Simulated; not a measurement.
SnS (rock salt)

```yaml
crystal:
  lattice:
    - [0.00000, 5.69341, 5.69341]
    - [2.84671, 2.84671, 5.69341]
    - [2.84671, 2.84671, 0.00000]
  atoms:
    - { symbol: Sn, position: [0.00000, 0.50000, 0.50000] }
    - { symbol: Sn, position: [0.50000, 0.50000, 0.50000] }
    - { symbol: S, position: [0.00000, 0.00000, 0.00000] }
    - { symbol: S, position: [0.50000, 0.00000, 0.00000] }
```

A phonon eigenvector at X = (0.5, 0.5, 0.0) is frozen into this cell: atom i moves by Q times the vector below, so Q is the largest atomic displacement, in Å. The cell is held. It is one choice among 2 degenerate patterns. (q is in reciprocal vectors of the primitive cell; the cell shown is doubled to hold the pattern.)

```tsv
atom	x	y	z
Sn1	0.000	0.103	0.000
Sn2	0.000	-0.103	0.000
S3	0.000	-1.000	0.000
S4	0.000	1.000	0.000
```

These are LDA (plane waves to 420 eV, PAW, scalar-relativistic) values and carry that method's errors. k mesh 10×10×10 (Γ-centred), Fermi-Dirac smearing 0.05 eV. Energies are smeared free energies. SnS was relaxed with its symmetry unable to fall. This is one of several known forms of SnS; the measured ambient cells at hand have space group No. 62. ΔE is measured from the undisplaced structure.

```json
[
 {"Q (Å)": "-0.1000", "ΔE (meV/cell)": "withheld"},
 {"Q (Å)": "-0.0833", "ΔE (meV/cell)": "5.7"},
 {"Q (Å)": "-0.0667", "ΔE (meV/cell)": "3.5"},
 {"Q (Å)": "-0.0500", "ΔE (meV/cell)": "1.9"},
 {"Q (Å)": "-0.0333", "ΔE (meV/cell)": "0.8"},
 {"Q (Å)": "-0.0167", "ΔE (meV/cell)": "0.2"},
 {"Q (Å)": "0.0000", "ΔE (meV/cell)": "0.0"},
 {"Q (Å)": "0.0167", "ΔE (meV/cell)": "0.2"},
 {"Q (Å)": "0.0333", "ΔE (meV/cell)": "0.8"},
 {"Q (Å)": "0.0500", "ΔE (meV/cell)": "1.9"},
 {"Q (Å)": "0.0667", "ΔE (meV/cell)": "3.5"},
 {"Q (Å)": "0.0833", "ΔE (meV/cell)": "5.7"},
 {"Q (Å)": "0.1000", "ΔE (meV/cell)": "withheld"}
]
```

**Question.** Fit an even polynomial form (powers 2, 4) to the given rows and predict ΔE at Q = -0.1000.

**Answer.** Least squares on the 11 given rows: ΔE = (721.3)·Q² + (14480)·Q⁴, in meV/cell with Q in Å; root-mean-square residual 0.01 meV/cell. At -0.1000 the fit gives 8.7 meV/cell; the calculation gives 8.4 meV/cell, so the extrapolation is off by 0.3 (+3.6 %). The quadratic term alone would give 7.2 meV/cell.

(For displaced atoms, the force is minus the slope of the energy, and its curvature is a force constant, which sets phonon frequencies.)
